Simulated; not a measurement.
ZnF2:
```yaml
crystal:
  lattice:
    - [4.80081, 0.00000, 0.00000]
    - [0.00000, 4.80081, 0.00000]
    - [0.00000, 0.00000, 3.17521]
  atoms:
    - { symbol: Zn, position: [0.00000, 0.00000, 0.00000] }
    - { symbol: Zn, position: [0.50000, 0.50000, 0.50000] }
    - { symbol: F, position: [0.30437, 0.30437, 0.00000] }
    - { symbol: F, position: [0.19563, 0.80437, 0.50000] }
    - { symbol: F, position: [0.69563, 0.69563, 0.00000] }
    - { symbol: F, position: [0.80437, 0.19563, 0.50000] }
```

Relaxed with PBE. Independent-particle spectrum: no excitons, no local fields, no scissors shift; 0.1 eV broadening; ε₁ of the summed bands alone.

### Question
Tabulate the dielectric function from PBE (plane waves, PAW).

### Answer


```csv
E (eV),ε₁ xx,ε₂ xx,ε₁ zz,ε₂ zz
0.0,2.34,0.00,2.44,0.00
0.5,2.35,0.00,2.45,0.00
1.0,2.36,0.00,2.46,0.00
1.5,2.38,0.00,2.48,0.00
2.0,2.41,0.00,2.51,0.00
2.5,2.46,0.00,2.55,0.00
3.0,2.52,0.00,2.61,0.00
3.5,2.61,0.00,2.70,0.00
4.0,2.75,0.03,2.83,0.02
4.5,2.98,0.07,3.00,0.07
5.0,3.23,0.61,3.26,0.15
5.5,3.00,0.90,3.51,0.79
6.0,2.85,1.04,3.22,1.09
6.5,2.75,1.18,3.04,1.22
7.0,2.60,1.29,2.92,1.32
7.5,2.47,1.43,2.85,1.43
8.0,2.11,1.62,2.82,1.65
8.5,1.62,1.45,2.34,1.86
9.0,1.90,1.03,2.23,1.56
9.5,1.96,0.94,2.66,1.41
10.0,2.11,0.95,2.52,2.37
10.5,2.31,1.60,2.03,2.41
11.0,2.00,1.60,0.79,2.59
11.5,1.69,1.42,1.18,1.68
12.0,1.86,1.36,1.39,1.47
```

### Question
From ε at 5.5 eV (xx: 3.00 + 0.90i), find n, k, the normal reflectivity and the absorption coefficient.

### Answer
n = 1.75, k = 0.257, R = 8 %, α = 2kE/ħc = 140000 cm⁻¹.

With all bands, ε∞ without local fields is 2.58 (xx = yy), 2.68 (zz). DFPT, with local fields, gives 2.53 (xx = yy), 2.64 (zz).

Space group P4_2/mnm (rutile). The cell was relaxed with PBE under the symmetry of its start; phonons on a q-mesh show no instability.

Potentials: the later of the program's two PAW sets.
